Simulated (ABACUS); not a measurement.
A self-consistent single point of BN (P2_1/m, 4 atoms in the cell; from Materials Project mp-7991, changed as shown) with ABACUS.

Method: PBE, PseudoDojo 0.5 standard norm-conserving PBE (tails mended) pseudopotentials (plane waves; ABACUS).

The change in words: lattice vector b scaled by 0.98. Reference geometry (P6_3/mmc):
```yaml
crystal:
  lattice:
    - [2.50164, 0.00000, 0.00000]
    - [-1.25082, 2.16648, 0.00000]
    - [0.00000, 0.00000, 7.36932]
  atoms:
    - { symbol: B, position: [0.66667, 0.33333, 0.75000] }
    - { symbol: B, position: [0.33333, 0.66667, 0.25000] }
    - { symbol: N, position: [0.00000, 0.00000, 0.75000] }
    - { symbol: N, position: [0.00000, 0.00000, 0.25000] }
```

Reference input (self-consistent single point, DFT, PBE, plane waves, PseudoDojo 0.5 standard norm-conserving PBE (tails mended) pseudopotentials): KPT = Gamma 12 12 4 0 0 0; basis_type = pw; dft_functional = PBE; ecutwfc = 84 Ry; smearing_method = fixed; potentials = PseudoDojo 0.5 standard norm-conserving PBE (tails mended); symmetry = 1; symmetry_prec = 1e-05; ks_solver = dav_subspace; scf_nmax = 100; scf_thr = 1.0e-09 Ry; mixing_type = broyden. This run's input differs from it in these lines:

```diff
@@ -27,3 +27,3 @@
    2.5016400000    0.0000000000    0.0000000000
-  -1.2508200000    2.1664840000    0.0000000000
+  -1.2258040000    2.1231540000    0.0000000000
    0.0000000000    0.0000000000    7.3693200000
```

The program printed (abridged):

```
 SELF-CONSISTENT
 -------------------------------------------
                                 init_chg = atomic

 PW ALGORITHM --------------- ION=   1  ELEC=   1--------------------------------

 Density error is 0.805476079712
                          Error Threshold = 0.01
 E_KohnSham     -53.3782766951       -726.2487124738
 E_Fermi        0.0770727736         1.0486288819

 PW ALGORITHM --------------- ION=   1  ELEC=   2--------------------------------

 Density error is 0.37185171089
                          Error Threshold = 0.0050342254982
 E_KohnSham     -53.5431202511       -728.4915241141
   [... lines left out ...]

 Density error is 3.06013474243e-08
                          Error Threshold = 1.12083859538e-09
 E_KohnSham     -53.6265133506       -729.6261454416
 E_Fermi        0.3052668473         4.1533685333

 PW ALGORITHM --------------- ION=   1  ELEC=   8--------------------------------

 Density error is 3.64282220589e-10
                          Error Threshold = 1.91258421402e-10
 E_KohnSham     -53.6265133552       -729.6261455037
 E_KS(sigma->0) -53.6265133552       -729.6261455037
 E_entropy(-TS) 0.0000000000         0.0000000000
 E_Fermi        0.3052886174         4.1536647314
 charge density convergence is achieved
 final etot is -729.6261455 eV
 EFERMI = 4.1536647314 eV

 STATE ENERGY(eV) AND OCCUPATIONS    NSPIN == 1
   [... 15 lines left out ...]

 TOTAL-FORCE (eV/Angstrom)
                        B1        -0.1670690094        -0.3166568905         0.0000000000
                        B2         0.1670690094         0.3166568905         0.0000000000
                        N1         0.1668549731         0.3162636633         0.0000000000
                        N2        -0.1668549731        -0.3162636633         0.0000000000

 TOTAL-STRESS (KBAR)
        66.9672170251       -41.6348111613         0.0000000000
       -41.6348111613       213.7374850149         0.0000000000
         0.0000000000         0.0000000000        16.0326683801
 TOTAL-PRESSURE: 98.912457 KBAR

 --------------------------------------------
 !FINAL_ETOT_IS -729.6261455037105179 eV
 --------------------------------------------
```

The run converged in 8 iterations. Against the reference run the free energy goes up by 16.7 meV/atom, the pressure goes from 2.82 to 9.89 GPa, the largest force goes from 0.000 to 0.358 eV/Å and the gap on the mesh goes from 3.868 to 3.880 eV.

The structure comes from a collection of computed structures, made at another level of theory; the collection holds predicted forms beside known ones.

Cost on one core: roughly 4 core-minutes.

“Tails mended”: in these copies of the files the far tail of each local potential was reset to the Coulomb form.
